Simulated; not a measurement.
Input and command of a calculation (plane waves; scalar-relativistic PAW potentials unless the input names others):

```yaml
crystal:
  lattice:
    - [1.86871707, 0.0, 0.0]
    - [0.0, 1.86871707, 0.0]
    - [0.0, 0.0, 1.86871707]
  atoms:
    - { symbol: Cd, position: [0.0, 0.0, 0.0] }
    - { symbol: C, position: [0.0, 0.5, 0.5] }
    - { symbol: C, position: [0.5, 0.0, 0.5] }
    - { symbol: C, position: [0.5, 0.5, 0.0] }
basis:
  ecutwfc: 420
kpoints:
  mp_grid: { grid: [14, 14, 14] }
hamiltonian:
  xc: pbe
scf:
  occupations: { method: gaussian, width: 0.1 }
  max_iter: 50
output:
  forces: true
  eigenvalues: true
  stress: true
```

```bash
dft run input.yaml --threads 1 --pin off --max-ram 2560MiB --backend cpu --events-out ev --progress --plain --runs-dir out
```

Abridged log:
```
Basis set: ecut = 420 eV, 123 PW (Γ), exchange–correlation on 30×30×30 points (8 copies of the dense FFT grid, shifted against one another)
Bands: 20, of which v1, the nominal top of the filled ones, is band 16 counted from 1 (15 counted from 0)
Symmetry: 48 space group operations
k-points: 120 of 2744
SCF iter   1: F=—  HF=-22890.058348 eV  |F-HF|=—  |Δ(HF+E_count)|=         —  Δρ=1.92e1  dr2=1.68e4  ethr=1.77e-3  ⟨swp⟩=74.6  Hψ=92240  notcnv=11  defer=291
SCF iter   2: F=—  HF=-16162.215358 eV  |F-HF|=—  |Δ(HF+E_count)|=    6.73e3  Δρ=1.41e1  dr2=9.50e3  ethr=1.77e-3  ⟨swp⟩=19.4  Hψ=17298  notcnv=0  defer=161
SCF iter   3: F=—  HF=-8621.106319 eV  |F-HF|=—  |Δ(HF+E_count)|=    7.54e3  Δρ=3.51e0  dr2=3.48e2  ethr=1.77e-3  ⟨swp⟩=15.2  Hψ=29363  notcnv=0  defer=38
SCF iter   4: F=—  HF=-8752.889585 eV  |F-HF|=—  |Δ(HF+E_count)|=    1.32e2  Δρ=2.11e0  dr2=2.04e2  ethr=1.77e-3  ⟨swp⟩=13.5  Hψ=22229  notcnv=0  defer=65
SCF iter   5: F=—  HF=-8810.725445 eV  |F-HF|=—  |Δ(HF+E_count)|=    5.78e1  Δρ=1.95e0  dr2=1.82e2  ethr=1.77e-3  ⟨swp⟩=12.4  Hψ=18113  notcnv=0  defer=77
SCF iter   6: F=—  HF=-8741.824090 eV  |F-HF|=—  |Δ(HF+E_count)|=    6.89e1  Δρ=6.00e-1  dr2=1.77e1  ethr=1.77e-3  ⟨swp⟩=8.7  Hψ=11216  notcnv=0  defer=27
SCF iter   7: F=—  HF=-8734.659093 eV  |F-HF|=—  |Δ(HF+E_count)|=    7.16e0  Δρ=2.05e-1  dr2=2.00e0  ethr=1.77e-3  ⟨swp⟩=6.8  Hψ=7821  notcnv=0  defer=34
SCF iter   8: F=—  HF=-8733.918808 eV  |F-HF|=—  |Δ(HF+E_count)|=   7.40e-1  Δρ=1.35e-2  dr2=3.68e-3  ethr=1.77e-3  ⟨swp⟩=5.7  Hψ=6006  notcnv=0  defer=24
SCF iter   9: F=—  HF=-8733.916542 eV  |F-HF|=—  |Δ(HF+E_count)|=   2.27e-3  Δρ=3.88e-3  dr2=5.44e-4  ethr=1.15e-5  ⟨swp⟩=2.6  Hψ=4714  notcnv=0  defer=18
SCF iter  10: F=—  HF=-8733.916303 eV  |F-HF|=—  |Δ(HF+E_count)|=   2.40e-4  Δρ=1.64e-3  dr2=1.23e-4  ethr=1.70e-6  ⟨swp⟩=2.2  Hψ=4031  notcnv=0  defer=16
SCF iter  11: F=—  HF=-8733.916249 eV  |F-HF|=—  |Δ(HF+E_count)|=   5.32e-5  Δρ=2.05e-4  dr2=1.84e-6  ethr=3.83e-7  ⟨swp⟩=2.0  Hψ=3555  notcnv=0  defer=16
SCF iter  12: F=—  HF=-8733.916228 eV  |F-HF|=—  |Δ(HF+E_count)|=   2.11e-5  Δρ=2.99e-5  dr2=3.77e-8  ethr=3.13e-10  ⟨swp⟩=9.4  Hψ=18729  notcnv=0
SCF iter  13: F=-8733.916228 eV  HF=-8733.916228 eV  |F-HF|=1.89e-10  |Δ(HF+E_count)|=   1.70e-8  Δρ=2.40e-6  dr2=2.49e-10  ethr=1.18e-10  ⟨swp⟩=2.8  Hψ=8779  notcnv=0
Error: refused after 13 iterations: one_centre_occupation = 2.29e0 (threshold 2.00e0); read on the Cd atom at site 0 (counted from 0), in its partial waves of l = 1. The loop had accepted its state. The figure is how many electrons the atom's PAW partial-wave expansion lays in one spin orbital inside its sphere. Of a state that the partial waves describe, at an atom whose sphere does not reach far into another's, it is at most what a level can hold: about one, and more with the corrected tetrahedra; the threshold leaves room over one. Most likely the run has filled a ghost state, a level that  ...
```

Task: The run was meant for a cell not far from equilibrium. What is wrong with this input?

Result: The fault is a lattice far too small (lattice vectors times 0.529). Setting it back cures it. The SCF loop closed, but the program refused the state that it reached. A reference run of the cell with lattice vectors 3.5314 0.0000 0.0000; 0.0000 3.5314 0.0000; 0.0000 0.0000 3.5314 Å and the atoms in their places converged, and the end of its own relaxation has pressure 0.00 GPa, largest force 0.000 eV/Å, no gap on the mesh.

The run took 7.7 s on 1 thread of Arm Neoverse V1 (shared host), peak memory 0.25 GiB.